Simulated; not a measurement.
Input file for the unnamed code:

Unnamed-code input:
```yaml
crystal:
  lattice:
    - [7.1056921694, 0.0, 0.0]
    - [0.0, 7.1056921694, 0.0]
    - [0.0, 0.0, 3.7083239268]
  atoms:
    - { symbol: Zr, position: [0.1738711693, 0.6738711693, 0.5] }
    - { symbol: Zr, position: [0.8261288307, 0.3261288307, 0.5] }
    - { symbol: Zr, position: [0.3261288307, 0.1738711693, 0.5] }
    - { symbol: Zr, position: [0.6738711693, 0.8261288307, 0.5] }
    - { symbol: Zr, position: [0.0, 0.0, 0.0] }
    - { symbol: Zr, position: [0.5, 0.5, 0.0] }
    - { symbol: Si, position: [0.6218910263, 0.1218910263, 0.0] }
    - { symbol: Si, position: [0.3781089737, 0.8781089737, 0.0] }
    - { symbol: Si, position: [0.8781089737, 0.6218910263, 0.0] }
    - { symbol: Si, position: [0.1218910263, 0.3781089737, 0.0] }
kpoints:
  mp_grid: { grid: [6, 6, 11] }
  band_path:
    path:
      - [[0.0, 0.0, 0.0], [0.0, 0.5, 0.0], [0.5, 0.5, 0.0], [0.0, 0.0, 0.0], [0.0, 0.0, 0.5], [0.0, 0.5, 0.5], [0.5, 0.5, 0.5], [0.0, 0.0, 0.5]]  # Γ-X-M-Γ-Z-R-A-Z
      - [[0.0, 0.5, 0.0], [0.0, 0.5, 0.5]]  # X-R
      - [[0.5, 0.5, 0.0], [0.5, 0.5, 0.5]]  # M-A
    npoints: 12
hamiltonian:
  xc: r2scan
  pseudopotentials: { kind: paw }
scf:
  n_extra_bands: 20
  convergence: { dr2_threshold: 0.0000000001 }
  occupations: { method: gaussian, width: 0.05 }
checkpoint: { write: metal.run }
output:
  forces: true
  stress: true
  eigenvalues: true
  cutoff_correction: 700 eV
  dos:
    e_range: [-15.0, 12.0]
    de: 0.05
    nscf_kmesh: { grid: [9, 9, 17] }
    projected: { site_lists: { cell: [Si, Zr] } }
```

Output (shortened):

```
Pseudopotentials: kind: paw
Pseudopotential: Zr, paw, valence charge 12
Pseudopotential: Si, paw, valence charge 4
Functional definition: r2SCAN
Crystal: 10 atoms, lattice volume = 187.236 Å³
Basis set: ecut = 500 eV, 4769 PW (Γ), exchange–correlation on 216×216×120 points (64 copies of the dense FFT grid, shifted against one another)
Bands: 64, of which v1, the nominal top of the filled ones, is band 44 counted from 1 (43 counted from 0)
Symmetry: 16 space group operations
Space group: P4/mbm (ITA 127), of the structure as read, at distance tolerance 5.7e-5 Å
k-points: 60 of 396
PAW frozen core: Zr, regenerated for the run's functional
PAW frozen core: Si, regenerated for the run's functional
Initial wavefunctions: pseudopotential atomic-orbital guess
Eigensolver: davidson
Functional: x = r2scan, c = r2scan; τ floored in thin density (d = 2e-4 eV/Å³)
SCF iter   1: F=—  HF=-27735.566948 eV  |F-HF|=—  |Δ(HF+E_count)|=         —  Δρ=6.50e-3  dr2=7.03e-2  dr2_τ=7.38e-2  ethr=1.77e-3  ⟨swp⟩=5.5  Hψ=15546  notcnv=0  defer=195
all-band conjugate gradients solve this SCF's bands
preconditioner: auto → Kerker (q_TF=auto, 2.406 Å⁻¹)
SCF iter   2: F=—  HF=-27735.766173 eV  |F-HF|=—  |Δ(HF+E_count)|=   1.99e-1  Δρ=4.19e-3  dr2=2.74e-2  dr2_τ=1.03e-3  ethr=7.99e-5  ⟨swp⟩=2.0  Hψ=7449  notcnv=0  defer=824
SCF iter   3: F=—  HF=-27735.765284 eV  |F-HF|=—  |Δ(HF+E_count)|=   8.89e-4  Δρ=7.46e-4  dr2=1.88e-3  dr2_τ=6.79e-4  ethr=3.11e-5  ⟨swp⟩=2.0  Hψ=5672  notcnv=0  defer=824
SCF iter   4: F=—  HF=-27735.765609 eV  |F-HF|=—  |Δ(HF+E_count)|=   3.25e-4  Δρ=2.90e-4  dr2=1.76e-4  dr2_τ=1.47e-5  ethr=2.13e-6  ⟨swp⟩=2.0  Hψ=3761  notcnv=0  defer=824
SCF iter   5: F=—  HF=-27735.765625 eV  |F-HF|=—  |Δ(HF+E_count)|=   1.66e-5  Δρ=9.00e-5  dr2=1.54e-5  dr2_τ=2.09e-6  ethr=2.00e-7  ⟨swp⟩=2.0  Hψ=4241  notcnv=0  defer=824
SCF iter   6: F=—  HF=-27735.765635 eV  |F-HF|=—  |Δ(HF+E_count)|=   9.18e-6  Δρ=1.34e-5  dr2=4.75e-7  dr2_τ=4.10e-8  ethr=1.75e-8  ⟨swp⟩=2.0  Hψ=5621  notcnv=0  defer=824
SCF iter   7: F=—  HF=-27735.765976 eV  |F-HF|=—  |Δ(HF+E_count)|=   3.41e-4  Δρ=3.56e-6  dr2=2.91e-8  dr2_τ=1.25e-9  ethr=5.40e-10  ⟨swp⟩=2.0  Hψ=4034  notcnv=0  defer=824
SCF iter   8: F=—  HF=-27735.765976 eV  |F-HF|=—  |Δ(HF+E_count)|=   1.63e-8  Δρ=5.81e-7  dr2=7.74e-10  dr2_τ=2.51e-11  ethr=3.31e-11  ⟨swp⟩=2.0  Hψ=4202  notcnv=0  defer=824
SCF iter   9: F=-27735.765976 eV  HF=-27735.765976 eV  |F-HF|=3.64e-12  |Δ(HF+E_count)|=  2.76e-10  Δρ=1.43e-7  dr2=3.05e-11  dr2_τ=1.43e-12  ethr=1.00e-12  ⟨swp⟩=10.2  Hψ=18441  notcnv=0
SCF 1 converged in 9 iterations: F = -27735.765976 eV  dr2 = 3.05e-11
NSCF: frozen V_eff on 111 k-points
NSCF: frozen V_eff on 135 k-points
SCF converged after 9 iterations
Free energy (F): -27735.765976 eV
Harris-Foulkes:  -27735.765976 eV  (|F-HF|=3.64e-12)
Internal energy: -27735.755971 eV  (E = F + TS)
E sigma→0 (E₀):  -27735.760974 eV
Entropy (-TS):   -0.010005 eV (-1.000 meV/atom)
Estimated correction to a cutoff of 700 eV: -0.020463 eV
Fermi energy:    13.307985 eV
--- Per-component energies (eV) ---
  E_band       = -548.965226
  E_kinetic    = 2165.331583
  E_local      = -3936.637081  (includes V_loc(G=0)·N_el)
  E_nonlocal   = 573.884162
  E_hartree    = 1267.754221
  E_xc         = -1146.891330
  E_vxc        = -1474.771652  (∫ρ·V_xc dr)
  E_paw        = -19903.282586  (= ΣΔE_a)
  E_vpaw       = -494.659241  (= ΣTr[D̂ρ^β])
  E_aug_tail   = 0.000071  (compensation charges beyond the density's cutoff)
  E_vtau       = 82.378417  (kinetic-family band-sum trace: ∫τ·v_τ [+ j·A + Jᵃ·Aᵃ] dr)
  E_ewald      = -6754.620831
  E_core_change = -1.294182  (= ΣΔE_core)
  E_smearing   = -0.010005  (= −TS)
  E_closure    = 0.000000  (closes the sum)
  Σ components = -27735.765976   (vs F -27735.765976, Δ=0.00e0)
  [band-id]    e_kinetic+e_local+e_nonlocal+2·e_hartree+e_vxc+e_vpaw+e_augmentation_tail+e_vtau = -548.965298   (vs E_band -548.965226, Δ=-7.26e-5)
--- Forces (eV/Å), atoms counted from 1 ---
  atom   1  Zr     0.00096301     0.00096301     0.00000000
  atom   2  Zr    -0.00096301    -0.00096301     0.00000000
  atom   3  Zr    -0.00096301     0.00096301     0.00000000
  atom   4  Zr     0.00096301    -0.00096301     0.00000000
  atom   5  Zr     0.00000000     0.00000000     0.00000000
  atom   6  Zr     0.00000000     0.00000000     0.00000000
  atom   7  Si     0.00368474     0.00368474     0.00000000
  atom   8  Si    -0.00368474    -0.00368474     0.00000000
  atom   9  Si    -0.00368474     0.00368474     0.00000000
  atom  10  Si     0.00368474    -0.00368474     0.00000000
  max |Σ_I F_I| component: 3.47e-18 eV/Å
--- Stress (GPa, compression-positive) ---
        0.005220       0.000000       0.000000
        0.000000       0.005220       0.000000
        0.000000       0.000000      -0.010737
  P = ⅓ Tr σ = -0.0001 GPa (-0.001 kbar)
  The stress holds the Pulay correction. Without it, at fixed plane waves, as pw.x and ABINIT print it: P = -0.0728 GPa
  The stress includes an estimate of the error left by incomplete SCF convergence (largest component 0.0000 GPa).
--- Band table (eV; the first three rows and the last of 60) ---
  k-point 0: bands = ["-36.7893", "-36.7450", "-36.7441", "-36.7441", "-36.6080", "-36.5807", "-14.4160", "-14.4160", "-14.3340", "-14.2325", "-14.1764", "-14.1482", "-14.1482", "-14.1346", "-14.1016", "-14.1016", "-14.1014", "-14.0040", "-13.9633", "-13.9633", "-13.8691", "-13.7649", "-13.7292", "-13.7292", "2.6394", "4.0970", "6.0885", "6.0885", "8.5245", "9.5551", "9.8711", "9.8711", "9.9866", "10.6382", "11.0139", "11.0359", "12.0969", "12.0969", "12.2028", "12.7832", "12.7832", "12.8126", "13.0790", "13.1049", "14.2886", "14.4131", "14.7009", "14.7009", "15.1321", "15.7233", "15.7989", "15.7989", "15.9133", "16.1473", "16.1473", "17.0002", "17.0357", "17.1172", "17.1502", "17.1502", "17.2342", "17.8528", "17.8528", "18.0744"]
  k-point 1: bands = ["-36.7867", "-36.7442", "-36.7433", "-36.7433", "-36.6074", "-36.5820", "-14.4028", "-14.4028", "-14.3310", "-14.2437", "-14.1886", "-14.1886", "-14.1728", "-14.1697", "-14.1147", "-14.0941", "-14.0941", "-14.0026", "-13.9394", "-13.9394", "-13.8421", "-13.7817", "-13.7416", "-13.7416", "2.7375", "4.0934", "6.1512", "6.1512", "8.6105", "9.5507", "9.9238", "9.9238", "9.9556", "10.6956", "10.9171", "10.9405", "11.8669", "11.8669", "12.2886", "12.3278", "12.7565", "12.8150", "12.8150", "13.9505", "13.9549", "14.7189", "14.7717", "14.7717", "15.2161", "15.2174", "15.2174", "15.8632", "16.2784", "16.2784", "16.3420", "16.8034", "16.8843", "17.1482", "17.2271", "17.2271", "17.3472", "17.6206", "17.6206", "18.9184"]
  k-point 2: bands = ["-36.7795", "-36.7423", "-36.7414", "-36.7414", "-36.6056", "-36.5855", "-14.3663", "-14.3663", "-14.3228", "-14.2681", "-14.2634", "-14.2634", "-14.2445", "-14.1698", "-14.1503", "-14.0839", "-14.0839", "-13.9990", "-13.8969", "-13.8969", "-13.8256", "-13.7892", "-13.7780", "-13.7780", "3.0184", "4.0783", "6.3243", "6.3243", "8.8623", "9.4792", "9.8400", "10.0442", "10.0442", "10.4383", "10.7757", "10.8556", "11.4569", "11.4569", "12.0111", "12.5282", "12.7395", "12.7395", "12.8113", "13.4064", "14.5222", "14.5222", "14.6273", "14.8767", "14.8767", "15.4040", "15.6863", "15.8863", "15.8863", "16.1447", "16.2664", "16.4905", "17.1506", "17.2353", "17.4422", "17.4422", "17.6770", "18.2109", "18.2109", "18.6020"]
  k-point 59: bands = ["-36.7445", "-36.7445", "-36.7354", "-36.7354", "-36.5995", "-36.5995", "-14.4738", "-14.4738", "-14.3250", "-14.3250", "-14.2597", "-14.2597", "-14.2260", "-14.2260", "-14.0862", "-14.0862", "-14.0597", "-14.0597", "-13.9895", "-13.9895", "-13.8314", "-13.8314", "-13.7681", "-13.7681", "4.3459", "4.3459", "6.2647", "6.2647", "8.7459", "8.7459", "10.0440", "10.0440", "10.4677", "10.4677", "10.4731", "10.4731", "11.6220", "11.6220", "12.0173", "12.0173", "12.4952", "12.4952", "12.6779", "12.6779", "12.7094", "12.7094", "15.4282", "15.4282", "16.8918", "16.8918", "16.9222", "16.9222", "16.9298", "16.9298", "17.3174", "17.3174", "17.3337", "17.3337", "17.5235", "17.5235", "17.8456", "17.8456", "18.8783", "18.8783"]
  band table: 64 of 64 bands, residual norms ≤ 1.0e-3 eV
```

Cost: around 6 core-minutes (rough) on shared cores.

The workflow started from a Materials Project entry (that database holds measured and hypothetical structures alike); the Crystallography Open Database copy checked does not list it. Its standing as an ambient phase is unchecked. The cell was relaxed with r²SCAN under the symmetry of its start; its stability against distortions is not shown here. No spin polarisation was allowed. Scalar-relativistic: spin–orbit coupling is off unless named, which matters more the heavier the elements.

Potentials: the later of the program's two PAW sets.

The unnamed code is a plane-wave DFT program.
